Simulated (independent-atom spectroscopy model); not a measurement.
k-ratios are calculated against notional pure-element standards by Monte Carlo with 8000 tracks; absorption is included, secondary fluorescence is not, and H to Be give no line.

Problem. At 15 keV and take-off angle 52.5° a compound of density 4.089 g/cm³ gives the k-ratios Y Lα 0.757, Al Kα 0.160. It holds only these elements. What is its simplest formula?

Solution. The composition follows by iterating the matrix correction: Y₃Al₂, with mass fractions Y 83.2 %, Al 16.8 %. The matrix corrections, mass fraction over k-ratio, are Y 1.10, Al 1.05; the escaping fractions of the generated X-rays are Y 0.80, Al 0.76.

Run: 0.83 s of CPU time on 1 thread of Intel(R) Xeon(R) Processor @ 2.60GHz (shared host), peak memory 0.87 GiB. The time includes the standards where they had not yet been cached.
